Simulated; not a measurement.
Consider the following.

MnF2:
```cif
data_F8Mn4
_chemical_formula_sum 'Mn4 F8'
_space_group_name_H-M_alt 'P 1'
_space_group_IT_number 1
_cell_length_a 4.91598
_cell_length_b 5.80131
_cell_length_c 5.31904
_cell_angle_alpha 90.000
_cell_angle_beta 90.000
_cell_angle_gamma 90.000
loop_
_space_group_symop_operation_xyz
  'x, y, z'
loop_
_atom_site_label
_atom_site_type_symbol
_atom_site_fract_x
_atom_site_fract_y
_atom_site_fract_z
_atom_site_occupancy
Mn1 Mn 0.50000 0.83124 0.75000 1
Mn2 Mn 0.50000 0.16876 0.25000 1
Mn3 Mn 0.00000 0.66876 0.25000 1
Mn4 Mn 0.00000 0.33124 0.75000 1
F1 F 0.27221 0.88988 0.08102 1
F2 F 0.72779 0.11012 0.91898 1
F3 F 0.22779 0.61012 0.58102 1
F4 F 0.77221 0.38988 0.41898 1
F5 F 0.77221 0.61012 0.91898 1
F6 F 0.22779 0.38988 0.08102 1
F7 F 0.72779 0.88988 0.41898 1
F8 F 0.27221 0.11012 0.58102 1
```
The run is spin-polarised; directions of the spins, atom by atom: ↑ ↑ ↓ ↓ 0 0 0 0 0 0 0 0.

This is the PBEsol-relaxed structure.

Question: All from plane-wave PAW PBEsol, unless another level is named. Give the Hill bulk and shear moduli.

Answer: 82.6 and 23.4 GPa.

Question: Next, the highest zone-centre frequency (without LO–TO term)?

Answer: 450 cm⁻¹.

Space group Pbcn. The workflow started from a Materials Project entry (that database holds measured and hypothetical structures alike); the Crystallography Open Database copy checked does not list it. COD files the formula under space group No. 136. Whether it is the stable phase at ambient conditions was not checked. The PBEsol relaxation kept the symmetry of its start, as lowered by the spin order; its stability against distortions is not shown here. Magnetic state: antiferromagnetic, chosen from 4 collinear starts compared on coarse meshes (ties went to the first, and starts can fall back to one state), not a proven ground state. No Hubbard U is applied.

Potentials: the earlier of the program's two PAW sets. The files were generated under PBE; for other functionals the program regenerates the frozen cores, and for LDA and PBEsol the local potential too.
